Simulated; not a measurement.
MgGa$_{2}$O$_{4}$ (spinel, space group No. 227), PBE (plane waves, PAW): ε∞ = 3.75, cell volume 150.81 Å³. Infrared-active transverse modes:

| ω_TO (cm⁻¹) | oscillator strength S_xx (e²/amu) |
|---|---|
| 211.4 | 0.01254 |
| 351.0 | 2.309 |
| 383.5 | 0.09526 |
| 547.8 | 0.5585 |

**Question.** Compute the static dielectric constant.

**Answer.** Each mode adds (4.921e7/V) S/ω²: 0.09, 6.11, 0.21, 0.61. So ε0 = 10.8.

Space group Fd-3m (spinel). The cell was relaxed with PBE under the symmetry of its start. Scalar-relativistic: spin–orbit coupling is off unless named, which matters more the heavier the elements.

Potentials: the later of the program's two PAW sets.
